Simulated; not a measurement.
A run. Input:

Input:
```yaml
crystal:
  lattice:
    - [0.0, 3.4801836901, 3.4801836901]
    - [3.4801836901, 0.0, 3.4801836901]
    - [3.4801836901, 3.4801836901, 0.0]
  atoms:
    - { symbol: Cu, position: [0.125, 0.125, 0.125] }
    - { symbol: Cu, position: [0.625, 0.125, 0.125] }
    - { symbol: Cu, position: [0.125, 0.625, 0.125] }
    - { symbol: Cu, position: [0.125, 0.125, 0.625] }
    - { symbol: Mg, position: [0.75, 0.75, 0.75] }
    - { symbol: Mg, position: [0.5, 0.5, 0.5] }
kpoints:
  mp_grid: { grid: [10, 10, 10] }
hamiltonian:
  xc: r2scan
  pseudopotentials: { kind: paw }
scf:
  occupations: { method: gaussian, width: 0.1 }
relax:
  f_tol: 0.002
  max_steps: 60
  cell: { stress_tol: 0.015 }
output: { eigenvalues: true }
```

Output (shortened):

```
Pseudopotential: Cu, paw, valence charge 19
Pseudopotential: Mg, paw, valence charge 10
Functional definition: r2SCAN
Crystal: 6 atoms, lattice volume = 84.302 Å³
Basis set: ecut = 500 eV, 2109 PW (Γ), exchange–correlation on 144×144×144 points (64 copies of the dense FFT grid, shifted against one another)
Bands: 58, of which v1, the nominal top of the filled ones, is band 48 counted from 1 (47 counted from 0)
Symmetry: 48 space group operations
Space group: Fd-3m (ITA 227), of the structure as read, at distance tolerance 4.4e-5 Å
k-points: 47 of 1000
SCF iter   1: F=—  HF=-30378.633191 eV  |F-HF|=—  |Δ(HF+E_count)|=         —  Δρ=3.58e-2  dr2=6.94e-1  dr2_τ=6.03e-3  ethr=1.77e-3  ⟨swp⟩=5.5  Hψ=9262  notcnv=0  defer=75
preconditioner: auto → Kerker (q_TF=auto, 2.788 Å⁻¹)
SCF iter   2: F=—  HF=-30378.612720 eV  |F-HF|=—  |Δ(HF+E_count)|=   2.05e-2  Δρ=1.80e-2  dr2=1.18e-1  dr2_τ=5.21e-3  ethr=7.23e-4  ⟨swp⟩=2.0  Hψ=4515  notcnv=0  defer=161
SCF iter   3: F=—  HF=-30378.552056 eV  |F-HF|=—  |Δ(HF+E_count)|=   6.07e-2  Δρ=8.08e-3  dr2=5.77e-2  dr2_τ=1.87e-4  ethr=1.23e-4  ⟨swp⟩=2.0  Hψ=5007  notcnv=0  defer=161
SCF iter   4: F=—  HF=-30378.539810 eV  |F-HF|=—  |Δ(HF+E_count)|=   1.22e-2  Δρ=1.50e-3  dr2=5.18e-3  dr2_τ=2.61e-5  ethr=6.01e-5  ⟨swp⟩=1.0  Hψ=3149  notcnv=0  defer=161
SCF iter   5: F=—  HF=-30378.540173 eV  |F-HF|=—  |Δ(HF+E_count)|=   3.62e-4  Δρ=8.92e-4  dr2=1.17e-3  dr2_τ=5.74e-6  ethr=5.40e-6  ⟨swp⟩=2.0  Hψ=3619  notcnv=0  defer=161
SCF iter   6: F=—  HF=-30378.540052 eV  |F-HF|=—  |Δ(HF+E_count)|=   1.21e-4  Δρ=6.06e-4  dr2=4.22e-4  dr2_τ=7.63e-7  ethr=1.22e-6  ⟨swp⟩=2.0  Hψ=3667  notcnv=0  defer=161
SCF iter   7: F=—  HF=-30378.539998 eV  |F-HF|=—  |Δ(HF+E_count)|=   5.34e-5  Δρ=6.73e-5  dr2=5.58e-6  dr2_τ=5.11e-8  ethr=4.40e-7  ⟨swp⟩=2.0  Hψ=3690  notcnv=0  defer=161
SCF iter   8: F=—  HF=-30378.539984 eV  |F-HF|=—  |Δ(HF+E_count)|=   1.45e-5  Δρ=1.83e-5  dr2=2.97e-7  dr2_τ=4.90e-9  ethr=5.81e-9  ⟨swp⟩=2.0  Hψ=4638  notcnv=0  defer=161
SCF iter   9: F=-30378.539984 eV  HF=-30378.539984 eV  |F-HF|=1.14e-9  |Δ(HF+E_count)|=   5.62e-9  Δρ=3.50e-6  dr2=1.37e-8  dr2_τ=1.88e-10  ethr=1.04e-10  ⟨swp⟩=8.7  Hψ=11972  notcnv=0
SCF 1 converged in 9 iterations: F = -30378.539984 eV  dr2 = 1.37e-8
relax step   1: F+E_penalty+E_count = -30378.53998394 eV  Δ(F+E_penalty+E_count) = +0.000e0 eV  max|allowed force component| = 3.662e-18 eV/Å  Δτ_max = 0.0000 Å  P = -0.064 GPa  Ω = 84.302 Å³  (9 SCF iters, dr2 threshold 1.00e-7 eV, accepted)
Crystal: 6 atoms, lattice volume = 84.267 Å³
iter 1 solved again at ethr=2.50e-8 eV; its pass at ethr=3.10e-3 eV (dr2=2.40e-5 eV) is discarded
SCF iter   1: F=—  HF=-30378.540002 eV  |F-HF|=—  |Δ(HF+E_count)|=         —  Δρ=1.92e-4  dr2=2.14e-5  dr2_τ=7.55e-6  ethr=2.50e-8  ⟨swp⟩=1.0  Hψ=7946  notcnv=0
preconditioner: auto → Kerker (q_TF=auto, 2.788 Å⁻¹)
SCF iter   2: F=—  HF=-30378.540027 eV  |F-HF|=—  |Δ(HF+E_count)|=   2.49e-5  Δρ=1.43e-4  dr2=7.37e-6  dr2_τ=1.63e-7  ethr=2.23e-8  ⟨swp⟩=2.1  Hψ=3928  notcnv=0
SCF iter   3: F=—  HF=-30378.540009 eV  |F-HF|=—  |Δ(HF+E_count)|=   1.75e-5  Δρ=2.12e-5  dr2=6.46e-7  dr2_τ=2.44e-9  ethr=7.67e-9  ⟨swp⟩=2.0  Hψ=3778  notcnv=0
SCF iter   4: F=—  HF=-30378.540009 eV  |F-HF|=—  |Δ(HF+E_count)|=   8.95e-8  Δρ=9.70e-6  dr2=1.16e-7  dr2_τ=8.17e-10  ethr=6.73e-10  ⟨swp⟩=2.0  Hψ=3703  notcnv=0
SCF iter   5: F=—  HF=-30378.540009 eV  |F-HF|=—  |Δ(HF+E_count)|=   6.64e-8  Δρ=1.44e-5  dr2=8.64e-8  dr2_τ=2.18e-10  ethr=1.21e-10  ⟨swp⟩=2.0  Hψ=3837  notcnv=0
SCF iter   6: F=—  HF=-30378.540009 eV  |F-HF|=—  |Δ(HF+E_count)|=   5.13e-9  Δρ=6.11e-6  dr2=1.76e-8  dr2_τ=7.87e-11  ethr=9.00e-11  ⟨swp⟩=1.0  Hψ=2726  notcnv=0
SCF iter   7: F=-30378.540009 eV  HF=-30378.540009 eV  |F-HF|=4.07e-10  |Δ(HF+E_count)|=   2.53e-9  Δρ=6.80e-7  dr2=9.13e-10  dr2_τ=8.28e-12  ethr=1.07e-11  ⟨swp⟩=4.0  Hψ=8236  notcnv=0
SCF 2 converged in 7 iterations: F = -30378.540009 eV  dr2 = 9.13e-10
relax step   2: F+E_penalty+E_count = -30378.54000899 eV  Δ(F+E_penalty+E_count) = -2.505e-5 eV  max|allowed force component| = 1.349e-17 eV/Å  Δτ_max = 0.0000 Å  P = -0.021 GPa  Ω = 84.267 Å³  energy of the carried Pulay correction = +1.578e-5 eV  (7 SCF …
Crystal: 6 atoms, lattice volume = 84.250 Å³
iter 1 solved again at ethr=5.99e-9 eV; its pass at ethr=3.10e-3 eV (dr2=5.75e-6 eV) is discarded
SCF iter   1: F=—  HF=-30378.540016 eV  |F-HF|=—  |Δ(HF+E_count)|=         —  Δρ=9.41e-5  dr2=5.12e-6  dr2_τ=1.84e-6  ethr=5.99e-9  ⟨swp⟩=1.0  Hψ=7946  notcnv=0
preconditioner: auto → Kerker (q_TF=auto, 2.788 Å⁻¹)
SCF iter   2: F=—  HF=-30378.540019 eV  |F-HF|=—  |Δ(HF+E_count)|=   2.80e-6  Δρ=7.01e-5  dr2=1.76e-6  dr2_τ=3.89e-8  ethr=5.34e-9  ⟨swp⟩=2.1  Hψ=3928  notcnv=0
SCF iter   3: F=—  HF=-30378.540018 eV  |F-HF|=—  |Δ(HF+E_count)|=   6.26e-7  Δρ=1.03e-5  dr2=1.55e-7  dr2_τ=5.45e-10  ethr=1.84e-9  ⟨swp⟩=2.0  Hψ=3778  notcnv=0
SCF iter   4: F=—  HF=-30378.540018 eV  |F-HF|=—  |Δ(HF+E_count)|=   2.34e-8  Δρ=4.74e-6  dr2=2.86e-8  dr2_τ=1.80e-10  ethr=1.62e-10  ⟨swp⟩=2.0  Hψ=3698  notcnv=0
SCF iter   5: F=—  HF=-30378.540018 eV  |F-HF|=—  |Δ(HF+E_count)|=   1.52e-8  Δρ=7.16e-6  dr2=2.16e-8  dr2_τ=5.47e-11  ethr=2.98e-11  ⟨swp⟩=2.0  Hψ=3835  notcnv=0
SCF iter   6: F=—  HF=-30378.540018 eV  |F-HF|=—  |Δ(HF+E_count)|=   1.56e-9  Δρ=2.65e-6  dr2=3.47e-9  dr2_τ=1.67e-11  ethr=2.25e-11  ⟨swp⟩=1.0  Hψ=2726  notcnv=0
SCF iter   7: F=-30378.540018 eV  HF=-30378.540018 eV  |F-HF|=9.46e-11  |Δ(HF+E_count)|=  5.46e-10  Δρ=3.12e-7  dr2=2.06e-10  dr2_τ=1.78e-12  ethr=1.17e-12  ⟨swp⟩=4.0  Hψ=8495  notcnv=0
SCF 3 converged in 7 iterations: F = -30378.540018 eV  dr2 = 2.06e-10
relax step   3: F+E_penalty+E_count = -30378.54001792 eV  Δ(F+E_penalty+E_count) = -8.925e-6 eV  max|allowed force component| = 1.619e-17 eV/Å  Δτ_max = 0.0000 Å  P =  0.000 GPa  Ω = 84.250 Å³  energy of the carried Pulay correction = +2.357e-5 eV  (7 SCF …
Crystal: 6 atoms, lattice volume = 84.250 Å³
iter 1 solved again at ethr=4.37e-9 eV; its pass at ethr=3.10e-3 eV (dr2=4.20e-6 eV) is discarded
SCF iter   1: F=—  HF=-30378.539977 eV  |F-HF|=—  |Δ(HF+E_count)|=         —  Δρ=1.61e-6  dr2=6.22e-10  dr2_τ=1.53e-9  ethr=4.37e-9  ⟨swp⟩=4.0  Hψ=17742  notcnv=0
preconditioner: auto → Kerker (q_TF=auto, 2.788 Å⁻¹)
SCF iter   2: F=—  HF=-30378.539977 eV  |F-HF|=—  |Δ(HF+E_count)|=   6.12e-9  Δρ=4.06e-6  dr2=8.35e-9  dr2_τ=1.41e-10  ethr=1.00e-12  ⟨swp⟩=3.0  Hψ=5385  notcnv=0
SCF iter   3: F=—  HF=-30378.539977 eV  |F-HF|=—  |Δ(HF+E_count)|=  7.28e-11  Δρ=9.72e-7  dr2=2.65e-10  dr2_τ=9.68e-11  ethr=1.00e-12  ⟨swp⟩=2.0  Hψ=4989  notcnv=0
SCF iter   4: F=—  HF=-30378.539977 eV  |F-HF|=—  |Δ(HF+E_count)|=  5.75e-10  Δρ=4.50e-7  dr2=7.42e-11  dr2_τ=1.78e-12  ethr=1.00e-12  ⟨swp⟩=2.0  Hψ=3885  notcnv=0
SCF iter   5: F=—  HF=-30378.539977 eV  |F-HF|=—  |Δ(HF+E_count)|=  1.60e-10  Δρ=2.06e-7  dr2=3.88e-11  dr2_τ=1.59e-12  ethr=1.00e-12  ⟨swp⟩=2.2  Hψ=3431  notcnv=0
SCF iter   6: F=—  HF=-30378.539977 eV  |F-HF|=—  |Δ(HF+E_count)|=    0.00e0  Δρ=1.27e-7  dr2=1.41e-11  dr2_τ=3.17e-13  ethr=1.00e-12  ⟨swp⟩=1.0  Hψ=2726  notcnv=0
SCF iter   7: F=-30378.539977 eV  HF=-30378.539977 eV  |F-HF|=1.82e-11  |Δ(HF+E_count)|=  3.64e-12  Δρ=1.69e-8  dr2=2.54e-13  dr2_τ=3.09e-14  ethr=1.00e-12  ⟨swp⟩=4.1  Hψ=10962  notcnv=0
SCF 4 converged in 7 iterations: F = -30378.539977 eV  dr2 = 2.54e-13
relax step   4: F+E_penalty+E_count = -30378.53997736 eV  Δ(F+E_penalty+E_count) = +4.056e-5 eV  max|allowed force component| = 1.359e-17 eV/Å  Δτ_max = 0.0000 Å  P =  0.000 GPa  Ω = 84.250 Å³  stress off target by 2.74e-4 GPa  SCF on the basis re-selected at …
basis re-selected at this cell: Δ(F+E_penalty+E_count) = +4.056e-5 eV, ΔP =  0.000 GPa vs the last step
the relaxation is at rest under the 48 symmetry operations that the run kept from its start: a minimum is not shown …
SCF converged after 7 iterations
Free energy (F): -30378.539977 eV
Harris-Foulkes:  -30378.539977 eV  (|F-HF|=1.82e-11)
Internal energy: -30378.528099 eV  (E = F + TS)
E sigma→0 (E₀):  -30378.534038 eV
Entropy (-TS):   -0.011879 eV (-1.980 meV/atom)
Fermi energy:    12.493062 eV
--- Per-component energies (eV) ---
  E_band       = -2465.958755
  E_kinetic    = 1350.845244
  E_local      = -22206.912058  (includes V_loc(G=0)·N_el)
  E_nonlocal   = 1763.497923
  E_hartree    = 9601.263171
  E_xc         = -390.554525
  E_vxc        = -581.000313  (∫ρ·V_xc dr)
  E_paw        = -7297.486014  (= ΣΔE_a)
  E_vpaw       = -2037.376688  (= ΣTr[D̂ρ^β])
  E_aug_tail   = 0.000630  (compensation charges beyond the density's cutoff)
  E_vtau       = 42.460156  (kinetic-family band-sum trace: ∫τ·v_τ [+ j·A + Jᵃ·Aᵃ] dr)
  E_ewald      = -13197.925621
  E_core_change = -1.256848  (= ΣΔE_core)
  E_smearing   = -0.011879  (= −TS)
  E_closure    =  0.000000  (closes the sum)
  Σ components = -30378.539977   (vs F -30378.539977, Δ=0.00e0)
  [band-id]    e_kinetic+e_local+e_nonlocal+2·e_hartree+e_vxc+e_vpaw+e_augmentation_tail+e_vtau = -2465.958765   (vs E_band -2465.958755, Δ=-1.01e-5)
--- Forces (eV/Å), atoms counted from 1 ---
  atom   1  Cu     0.00000000     0.00000000     0.00000000
  atom   2  Cu     0.00000000     0.00000000     0.00000000
  atom   3  Cu     0.00000000     0.00000000     0.00000000
  atom   4  Cu     0.00000000     0.00000000     0.00000000
  atom   5  Mg     0.00000000     0.00000000     0.00000000
  atom   6  Mg     0.00000000     0.00000000     0.00000000
  max |Σ_I F_I| component: 3.47e-18 eV/Å
--- Stress (GPa, compression-positive) ---
       -0.000274       0.000000       0.000000
        0.000000      -0.000274       0.000000
        0.000000       0.000000      -0.000274
  P = ⅓ Tr σ = -0.0003 GPa (-0.003 kbar)
--- Band table (eV; the first three rows and the last of 47) ---
  k-point 0: bands = ["-104.1132", "-104.0973", "-104.0973", "-104.0973", "-66.0337", "-66.0291", "-59.9951", "-59.9553", "-59.9553", "-59.9553", "-59.9435", "-59.9435", "-59.8950", "-59.8950", "-59.8950", "-59.8530", "-59.8530", "-59.8530", "-31.1430", …
  k-point 1: bands = ["-104.1129", "-104.0975", "-104.0973", "-104.0973", "-66.0336", "-66.0292", "-59.9929", "-59.9546", "-59.9544", "-59.9544", "-59.9429", "-59.9429", "-59.8961", "-59.8961", "-59.8950", "-59.8559", "-59.8534", "-59.8534", "-31.1432", …
  k-point 2: bands = ["-104.1121", "-104.0984", "-104.0973", "-104.0973", "-66.0333", "-66.0295", "-59.9870", "-59.9522", "-59.9522", "-59.9520", "-59.9408", "-59.9408", "-59.8993", "-59.8993", "-59.8950", "-59.8645", "-59.8544", "-59.8544", "-31.1436", …
  k-point 46: bands = ["-104.1052", "-104.1052", "-104.0973", "-104.0973", "-66.0314", "-66.0314", "-59.9501", "-59.9501", "-59.9400", "-59.9400", "-59.9217", "-59.9217", "-59.9184", "-59.9184", "-59.9024", "-59.9024", "-59.8636", "-59.8636", "-31.1464", …
--- Relaxed structure (3 steps of the walk, 3 accepted, 1 SCFs on fresh bases) ---
  F+E_penalty+E_count = -30378.53997736 eV   max|allowed force component| = 1.359e-17 eV/Å   (the final SCF, on the basis selected at the relaxed cell)
  cell:  # Å, volume = 84.2497 Å³
    - [0.0, 3.4794680600475343, 3.4794680600475343]
    - [3.4794680600475343, 0.0, 3.4794680600475343]
    - [3.4794680600475343, 3.4794680600475343, 0.0]
  atoms:
    - { symbol: Cu, position: [0.125, 0.125, 0.125] }
    - { symbol: Cu, position: [0.625, 0.125, 0.125] }
    - { symbol: Cu, position: [0.125, 0.625, 0.125] }
    - { symbol: Cu, position: [0.125, 0.125, 0.625] }
    - { symbol: Mg, position: [0.75, 0.75, 0.75] }
    - { symbol: Mg, position: [0.5, 0.5, 0.5] }
```

Cost: about 80 core-seconds (a rough figure) on shared cores.

The cell is a constructed one: a structure type filled with these elements; the Crystallography Open Database files this formula in space group No. 227, but the cells were not matched. Its standing as an ambient phase is unchecked. The cell was relaxed with r²SCAN under the symmetry of its start; its stability against distortions is not shown here. The run is not spin-polarised.

Potentials: the later of the program's two PAW sets.

The program is a plane-wave DFT code.
